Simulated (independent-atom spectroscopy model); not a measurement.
Peak areas are calculated for a homogeneous solid (computed cross sections, dipole angular factors, TPP-2M paths, tabulated binding energies of the elements, no chemical shifts). The TPP-2M gap parameter is set to 0, which shortens the paths if the solid is an insulator. Listed are full shells bound by more than 14 eV, with kinetic energy above 150 eV and area above 1 % of the strongest (a doublet is listed only if both partners pass the cuts on binding and kinetic energy, and then whole if its stronger partner passes 1 %); Auger lines and the 2s levels of N, O and F are left out, and shallow levels are bands in real solids. Conditions: photon energy 1486.7 eV, 60° between source and analyser; density 7.001 g/cm³.

Problem. Every element of the compound shows at least one peak. Which elements are present, and in what ratio?

```csv
binding energy (eV),relative intensity
23.1,4.9
24.4,2.5
43.2,17.1
43.8,2.7
46.3,8.8
75.0,8.5
99.2,8.2
99.8,4.2
149.7,14.9
155.8,26.0
157.7,17.9
280.0,100.0
284.2,68.9
298.8,33.2
310.6,16.9
392.0,13.4
461.5,85.4
483.3,42.5
586.1,30.6
```

In this model the signal per atom, relative to the largest, is 0.663 for the peak at 298.8, 1.00 for the peak at 280.0, 0.149 for the peak at 149.7.

Solution. YSi₂Ru₂. Assignments: 23.1 Y 4p3/2, 24.4 Y 4p1/2, 43.2 Ru 4p3/2, 43.8 Y 4s, 46.3 Ru 4p1/2, 75.0 Ru 4s, 99.2 Si 2p3/2, 99.8 Si 2p1/2, 149.7 Si 2s, 155.8 Y 3d5/2, 157.7 Y 3d3/2, 280.0 Ru 3d5/2, 284.2 Ru 3d3/2, 298.8 Y 3p3/2, 310.6 Y 3p1/2, 392.0 Y 3s, 461.5 Ru 3p3/2, 483.3 Ru 3p1/2, 586.1 Ru 3s. Intensity over signal per atom gives Y 33.2/0.663 ≈ 50, Ru 100.0/1.00 ≈ 100, Si 14.9/0.149 ≈ 100, in the ratio 1 : 2 : 2.
